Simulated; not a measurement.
**SiMo₃ under strain: ⁹⁷Mo nuclear quadrupole resonance**

Cell: a COD entry, relaxed with PBE at fixed cell and then changed (z stretched by 2 %, ions relaxed).

```cif
data_structure
_symmetry_space_group_name_H-M 'P 1'
_symmetry_Int_Tables_number 1
_cell_length_a 4.8930
_cell_length_b 4.8930
_cell_length_c 4.9909
_cell_angle_alpha 90.000
_cell_angle_beta 90.000
_cell_angle_gamma 90.000
_cell_volume 119.49
loop_
_atom_site_label
_atom_site_type_symbol
_atom_site_fract_x
_atom_site_fract_y
_atom_site_fract_z
_atom_site_occupancy
Si1 Si 0.00000 0.00000 0.00000 1
Si2 Si 0.50000 0.50000 0.50000 1
Mo3 Mo 0.25018 0.00000 0.50000 1
Mo4 Mo 0.50000 0.75018 0.00000 1
Mo5 Mo 0.74982 0.00000 0.50000 1
Mo6 Mo 0.50000 0.24982 0.00000 1
Mo7 Mo 0.00000 0.50000 0.75000 1
Mo8 Mo 0.00000 0.50000 0.25000 1
```

Sites (sets of like atoms) are named by element and the number of their first atom in this list.

All values are calculated (DFT, PBE, plane waves and PAW, scalar-relativistic, 420 eV cutoff, Γ-centred 10×10×10 k-points, Fermi–Dirac smearing 0.05 eV), not measured.

⁹⁷Mo: I = 5/2, Q = 255.0 mb (year-2017 value). Static lattice, zero field.

Problem. At which frequencies do the ⁹⁷Mo NQR lines lie?

Solution. For I = 5/2 and η = 0 the lines are 3|C_Q|/20 and twice that; η pulls their ratio below 2.

| site | atoms | V_zz (10²¹ V/m²) | C_Q (MHz) | η | line frequencies (MHz) |
| --- | --- | --- | --- | --- | --- |
| Mo3 | 3, 4, 5, 6 | 3.47 | 21.4 | 0.49 | 3.95, 6.15 |
| Mo7 | 7, 8 | 2.61 | 16.1 | 0.00 | 2.42, 4.83 |

Problem. And for ⁹⁵Mo (I = 5/2, Q = -22.00 mb) on Mo3?

Solution. C_Q scales with Q to -1.84 MHz, with lines at 0.341, 0.530 MHz.

An axis of threefold or higher order runs through Mo7, so V_zz lies along it and η is zero.

With no gap above 0.1 eV, as in a metal, the gradients can converge slowly in k. Without spin–orbit coupling (the program notes it for Mo) the gradients can shift by some per cent, and by up to a factor of two, as the program warns.

Time and hardware: the run behind this (8 atoms in its input) took 49 s (wall time) on one thread of Intel Xeon 6975P-C (Granite Rapids), with a peak memory of 0.97 GiB. The command was `dft run input.yaml --threads 1 --pin off --max-ram 3072MiB --backend cpu --events-out ev --progress --plain --runs-dir out`. The host was shared with other jobs. The program was a development build.
